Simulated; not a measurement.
Unnamed-code input:

Unnamed-code input:
```yaml
crystal:
  lattice:
    - [3.6413438107, 0.0, 0.0]
    - [-1.8206719053, 3.153496244, 0.0]
    - [0.0, 0.0, 5.8195129464]
  atoms:
    - { symbol: Na, position: [0.3333333333, 0.6666666667, 0.25] }
    - { symbol: Na, position: [0.6666666667, 0.3333333333, 0.75] }
kpoints:
  mp_grid: { grid: [13, 13, 7] }
basis: { xc_grid: 2 }
hamiltonian:
  xc: lda
  pseudopotentials: { paw: { folder: ./paw }, kind: paw }
scf:
  occupations: { method: gaussian, width: 0.1 }
relax:
  f_tol: 0.002
  max_steps: 60
  cell: { stress_tol: 0.008 }
output: { eigenvalues: true }
```

Output (shortened):

```
Relaxation: its limit of steps is 60 (relax.max_steps)
Pseudopotentials: kind: paw
Pseudopotential: Na, paw, valence charge 9
Functional definition: SPW92
Crystal: 2 atoms, lattice volume = 66.825 Å³
Basis set: ecut = 420 eV, 1291 PW (Γ), exchange–correlation on 50×50×80 points (8 copies of the dense FFT grid, shifted against one another)
Bands: 13, of which v1, the nominal top of the filled ones, is band 9 counted from 1 (8 counted from 0)
Symmetry: 24 space group operations
Space group: P63/mmc (ITA 194), of the structure as read, at distance tolerance 4.1e-5 Å
k-points: 84 of 1183
PAW frozen core: Na, regenerated for the run's functional, and the local potential with it
Initial density: superposition of atomic densities (chi_scale 0.1, normalization cell)
Initial wavefunctions: pseudopotential atomic-orbital guess
Eigensolver: davidson
Functional: x = slater, c = lda
all-band conjugate gradients solve this SCF's bands
SCF 1 converged in 7 iterations: F = -2933.216378 eV  dr2 = 1.02e-8
relax step   1: F+E_penalty+E_count = -2933.21637817 eV  Δ(F+E_penalty+E_count) = +0.000e0 eV  max|allowed force component| = 2.168e-19 eV/Å  Δτ_max = 0.0000 Å  P = -0.005 GPa  Ω = 66.825 Å³  (7 SCF iters, dr2 threshold 1.00e-7 eV, accepted)
density extrapolation: transplant  |δρ|_rms = 5.267e-3 e/Å³  SAD shift = 3.821e-3 e/Å³
Crystal: 2 atoms, lattice volume = 66.818 Å³
Basis set: ecut = 420 eV, 1315 PW (Γ), exchange–correlation on 50×50×80 points (8 copies of the dense FFT grid, shifted against one another)
Initial density: handed on by an earlier stage of this run
Initial wavefunctions: those handed on with the density
SCF 2 converged in 2 iterations: F = -2933.216794 eV  dr2 = 1.16e-7
relax step   2: F+E_penalty+E_count = -2933.21679391 eV  Δ(F+E_penalty+E_count) = -4.157e-4 eV  max|allowed force component| = 0.0 eV/Å  Δτ_max = 0.0000 Å  P = -0.005 GPa  Ω = 66.818 Å³  energy of the carried Pulay correction = +3.257e-8 eV  (2 SCF iters, dr2 …
density extrapolation: transplant  |δρ|_rms = 5.267e-3 e/Å³  SAD shift = 3.560e-2 e/Å³
Crystal: 2 atoms, lattice volume = 66.658 Å³
Basis set: ecut = 420 eV, 1287 PW (Γ), exchange–correlation on 50×50×80 points (8 copies of the dense FFT grid, shifted against one another)
SCF 3 converged in 4 iterations: F = -2933.218355 eV  dr2 = 1.54e-8
relax step   3: F+E_penalty+E_count = -2933.21835532 eV  Δ(F+E_penalty+E_count) = -1.561e-3 eV  max|allowed force component| = 0.0 eV/Å  Δτ_max = 0.0000 Å  P = +0.012 GPa  Ω = 66.658 Å³  energy of the carried Pulay correction = +8.686e-7 eV  (4 SCF iters, dr2 …
density extrapolation: transplant  |δρ|_rms = 5.282e-3 e/Å³  SAD shift = 6.608e-3 e/Å³
Crystal: 2 atoms, lattice volume = 66.748 Å³
SCF 4 converged in 4 iterations: F = -2933.218467 eV  dr2 = 1.57e-9
relax step   4: F+E_penalty+E_count = -2933.21846666 eV  Δ(F+E_penalty+E_count) = -1.113e-4 eV  max|allowed force component| = 1.626e-19 eV/Å  Δτ_max = 0.0000 Å  P = -0.001 GPa  Ω = 66.748 Å³  energy of the carried Pulay correction = +3.556e-7 eV  (4 SCF …
Crystal: 2 atoms, lattice volume = 66.748 Å³
Initial wavefunctions: pseudopotential atomic-orbital guess (no wavefunctions were taken with the density)
SCF 5 converged in 7 iterations: F = -2933.218464 eV  dr2 = 2.36e-14
relax step   5: F+E_penalty+E_count = -2933.21846418 eV  Δ(F+E_penalty+E_count) = +2.481e-6 eV  max|allowed force component| = 1.491e-19 eV/Å  Δτ_max = 0.0000 Å  P = -0.001 GPa  Ω = 66.748 Å³  stress off target by 1.84e-3 GPa  SCF on the basis re-selected at …
SCF converged after 7 iterations
Free energy (F): -2933.218464 eV
Harris-Foulkes:  -2933.218464 eV  (|F-HF|=4.55e-13)
Internal energy: -2933.215015 eV  (E = F + TS)
E sigma→0 (E₀):  -2933.216740 eV
Entropy (-TS):   -0.003449 eV (-1.724 meV/atom)
Fermi energy:    1.954239 eV
--- Per-component energies (eV) ---
  E_band       = -475.942973
  E_kinetic    = 226.176122
  E_local      = -3132.318082  (includes V_loc(G=0)·N_el)
  E_nonlocal   = 557.858569
  E_hartree    = 1081.723288
  E_xc         = -70.998188
  E_vxc        = -92.392622  (∫ρ·V_xc dr)
  E_paw        = -549.668250  (= ΣΔE_a)
  E_vpaw       = -198.713600  (= ΣTr[D̂ρ^β])
  E_aug_tail   = 0.000060  (compensation charges beyond the density's cutoff)
  E_ewald      = -1046.270314
  E_core_change = 0.281780  (= ΣΔE_core)
  E_smearing   = -0.003449  (= −TS)
  E_closure    = 0.000000  (closes the sum)
  Σ components = -2933.218464   (vs F -2933.218464, Δ=0.00e0)
--- Forces (eV/Å), atoms counted from 1 ---
  atom   1  Na     0.00000000     0.00000000     0.00000000
  atom   2  Na     0.00000000     0.00000000     0.00000000
  max |Σ_I F_I| component: 0.0 eV/Å
--- Stress (GPa, compression-positive) ---
       -0.001836       0.000000       0.000000
        0.000000      -0.001836       0.000000
        0.000000       0.000000       0.000695
  P = ⅓ Tr σ = -0.0010 GPa (-0.010 kbar)
  The stress holds the Pulay correction. Without it, at fixed plane waves, as pw.x and ABINIT print it: P = -0.0019 GPa
  The stress includes an estimate of the error left by incomplete SCF convergence (largest component 0.0000 GPa).
--- Band table (eV; the first three rows and the last of 84) ---
  k-point 0: bands = ["-50.4400", "-50.4370", "-22.9745", "-22.9319", "-22.9319", "-22.9255", "-22.9255", "-22.9248", "-1.5485", "2.4731", "2.8793", "12.6425", "12.6425"]
  k-point 1: bands = ["-50.4399", "-50.4371", "-22.9720", "-22.9316", "-22.9316", "-22.9273", "-22.9258", "-22.9258", "-1.4591", "1.5669", "3.9338", "12.0117", "12.7050"]
  k-point 2: bands = ["-50.4394", "-50.4376", "-22.9652", "-22.9342", "-22.9307", "-22.9307", "-22.9267", "-22.9267", "-1.1920", "0.6375", "5.3085", "10.2400", "12.8817"]
  k-point 83: bands = ["-50.4359", "-50.4359", "-22.9666", "-22.9665", "-22.9574", "-22.9546", "-22.9355", "-22.9347", "3.5128", "3.9811", "4.5041", "4.7601", "5.5574"]
  band table: 13 of 13 bands, residual norms ≤ 1.0e-3 eV
--- Relaxed structure (4 steps of the walk, 4 accepted, 1 SCFs on fresh bases) ---
  F+E_penalty+E_count = -2933.21846418 eV   max|allowed force component| = 1.491e-19 eV/Å   (the final SCF, on the basis selected at the relaxed cell)
to start a new deck from the relaxed geometry:
  cell:  # Å, volume = 66.7477 Å³
    - [3.5943573565509364, -2.8495095422697792e-11, 0.0]
    - [-1.797178678250791, 3.1128047810668398, 0.0]
    - [0.0, 0.0, 5.965725371500917]
  atoms:
    - { symbol: Na, position: [0.33333333333333326, 0.6666666666666664, 0.24999999999999997] }
    - { symbol: Na, position: [0.6666666666666665, 0.3333333333333332, 0.75] }
```

Cost: very roughly 30 core-seconds on shared cores.

Space group P6_3/mmc (hcp (Mg type)). The workflow started from a Materials Project entry (that database holds measured and hypothetical structures alike); the Crystallography Open Database files this formula in space group No. 194, but the cells were not matched. It is not the phase usual at ambient conditions (space group No. 229). The cell was relaxed with LDA under the symmetry of its start; whether a distortion lowers the energy is not shown. The cell's shape (c/a) changes the energy very little in this soft metal, and only one k-mesh and smearing width was run, so the relaxed c/a may be off although the stress is near zero.

Potentials: the earlier of the program's two PAW sets. The files were generated under PBE; for other functionals the program regenerates the frozen cores, and for LDA and PBEsol the local potential too.

The unnamed code is a plane-wave DFT program.
